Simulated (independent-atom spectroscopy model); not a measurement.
Calculated thin-foil intensities (RBEB ionisation, xraylib yields and rates) for an ideal detector. Only a fixed set of main lines is modelled (Kα, Kβ; from Sc Lℓ, Lη, Lα, Lβ1-4,6,15, Lγ1-3; from Gd Mα and Mβ, which are rough), and Siegbahn partners within 80 eV are merged at their weighted mean. Lines under 0.5 % are left out. Conditions: 200 keV beam, spectrum up to 10 keV.

Task: Every element of the compound shows at least one peak. Which elements are present, and in what ratio?

| energy (keV) | relative intensity |
| --- | --- |
| 0.811 | 1.2 |
| 0.929 | 18.9 |
| 0.949 | 4.8 |
| 1.022 | 0.95 |
| 1.792 | 3.9 |
| 1.876 | 1.4 |
| 2.042 | 100.0 |
| 2.124 | 41.3 |
| 2.171 | 0.63 |
| 2.196 | 6.6 |
| 2.219 | 1.2 |
| 2.304 | 0.51 |
| 2.503 | 0.96 |
| 2.905 | 2.2 |
| 3.112 | 0.66 |
| 3.286 | 57.8 |
| 3.487 | 22.7 |
| 3.559 | 5.9 |
| 3.714 | 6.4 |
| 3.922 | 2.5 |
| 4.160 | 1.1 |
| 8.041 | 18.0 |
| 8.905 | 2.4 |

In this model the signal per atom, relative to the largest, is 0.943 for the peak at 0.929, 1.00 for the peak at 2.042, 0.964 for the peak at 3.286.

Result: Zr₅In₃Cu. Assignments: 0.811 Cu Lℓ, 0.929 Cu Lα1,2, 0.949 Cu Lβ1, 1.022 Cu Lβ3,4, 1.792 Zr Lℓ, 1.876 Zr Lη, 2.042 Zr Lα1,2, 2.124 Zr Lβ1, 2.171 Zr Lβ6, 2.196 Zr Lβ3,4, 2.219 Zr Lβ2,15, 2.304 Zr Lγ1, 2.503 Zr Lγ2,3, 2.905 In Lℓ, 3.112 In Lη, 3.286 In Lα1,2, 3.487 In Lβ1, 3.559 In Lβ3,4, 3.714 In Lβ2,15, 3.922 In Lγ1, 4.160 In Lγ2,3, 8.041 Cu Kα1,2, 8.905 Cu Kβ1,3. Intensity over signal per atom gives Cu 18.9/0.943 ≈ 20, Zr 100.0/1.00 ≈ 100, In 57.8/0.964 ≈ 60, in the ratio 1 : 5 : 3.
